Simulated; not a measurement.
CaO (rock salt), relaxed with PBE (plane waves, PAW): a = b = c = 4.831 Å, α = β = γ = 90.00°.

| Item | Result |
|---|---|
| gap (eV) | 3.66 |
| ΔH_f (eV/atom) | -2.93 |
| B₀ by P(V) fit (GPa) | 105 |
| electron conductivity mass (mₑ) | 0.57 |

Q: The same phase is relaxed and computed with r²SCAN in the same code. What are the cell and these values now?

A: a = b = c = 4.7953 Å, α = β = γ = 90.00°.

- gap (eV): 4.20
- ΔH_f (eV/atom): -3.19
- B₀ by P(V) fit (GPa): 117
- electron conductivity mass (mₑ): 0.56

All cells were relaxed under the symmetry of their starts (and spin orders); stability against distortions was not tested throughout.

Potentials: the earlier of the program's two PAW sets. The files were generated under PBE; for other functionals the program regenerates the frozen cores, and for LDA and PBEsol the local potential too.

The program is a plane-wave DFT code.

Formation energies count from the lowest solids of the elements computed at the same level, not from gases.
